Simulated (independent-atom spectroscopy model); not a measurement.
Simulated: specular X-ray reflectivity by Parratt recursion with Névot-Croce roughness and Henke factors; no beam divergence or background; θ is the grazing angle of incidence, not 2θ. Photon energy 8047.8 eV (λ = 1.5406 Å).

Problem. A film of AlN lies on SiC (density 3.21 g/cm³, roughness 0.75 nm). What thickness, density and surface roughness give this curve?

(θ (°), log₁₀ R): (0.080, 0.00), (0.110, -0.01), (0.140, -0.01), (0.170, -0.01), (0.200, -0.02), (0.230, -0.03), (0.260, -1.34), (0.290, -0.93), (0.320, -1.37), (0.350, -1.44), (0.380, -1.81), (0.410, -1.96), (0.440, -2.00), (0.470, -2.26), (0.500, -2.45), (0.530, -2.44), (0.560, -2.58), (0.590, -2.82), (0.620, -2.87), (0.650, -2.88), (0.680, -3.05), (0.710, -3.24), (0.740, -3.23), (0.770, -3.26), (0.800, -3.45), (0.830, -3.59), (0.860, -3.56), (0.890, -3.62), (0.920, -3.81), (0.950, -3.90), (0.980, -3.87), (1.010, -3.95), (1.040, -4.14), (1.070, -4.20), (1.100, -4.18), (1.130, -4.27), (1.160, -4.44), (1.190, -4.49), (1.220, -4.47), (1.250, -4.57), (1.280, -4.74), (1.310, -4.77), (1.340, -4.76), (1.370, -4.87), (1.400, -5.03), (1.430, -5.06), (1.460, -5.05), (1.490, -5.16), (1.520, -5.32), (1.550, -5.34), (1.580, -5.34), (1.610, -5.45), (1.640, -5.60), (1.670, -5.62), (1.700, -5.63), (1.730, -5.75), (1.760, -5.89), (1.790, -5.91), (1.820, -5.92), (1.850, -6.04)

Solution. The curve was made with thickness 36.7 nm, density 3.01 g/cm³ and roughness 0.68 nm. In a fit the fringe spacing fixes the thickness, the fringe contrast the density (the film is lighter than the substrate, whose critical angle can dominate), and the decay at high angle the roughness. Three successive clear minima on this grid, from 0.95° to 1.19°, give λ/(2Δsin θ) ≈ 37 nm without a refraction correction.
